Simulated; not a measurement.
A structure of BaTiO3 relaxed with PBEsol (plane waves to 420 eV, PAW, scalar-relativistic); single points at other levels follow on the same geometry (PAW; PBEsol+SOC at 420 eV on a 8×8×8 k-mesh; spin-orbit coupling only where +SOC is written). Space group Pm-3m (No. 221).

BaTiO₃ is modelled in the cubic space group Pm-3m (No. 221), the cubic perovskite structure, Pearson symbol cP5. Cell: a = 3.9702 Å, b = 3.9702 Å, c = 3.9702 Å, α = 90.00°, β = 90.00°, γ = 90.00°. Ba on 1a is coordinated by 12 O at 2.807 Å (cuboctahedral). Ti on 1b is surrounded by 6 O at 1.985 Å (octahedral). O on 3c has 2 Ti at 1.985 Å and 4 Ba at 2.807 Å (octahedral). (Neighbours: up to the widest gap in distance over summed covalent radii, below 1.35, at either atom; cation-cation and far metal-metal contacts left out.)

```json
[
 {"level": "PBEsol", "gap (eV)": "1.82", "kind": "indirect", "conduction minimum": "Γ"},
 {"level": "PBEsol+SOC", "gap (eV)": "1.80", "kind": "indirect", "conduction minimum": "Γ"}
]
```

The shift from spin-orbit coupling is approximate. No spin polarisation in the result.

The run could not lower the symmetry of its start; a shaken copy of this end point relaxes with PBEsol to R3m (No. 160), 4 meV/atom lower.

This is a high-temperature form of BaTiO3; at low temperature it distorts.
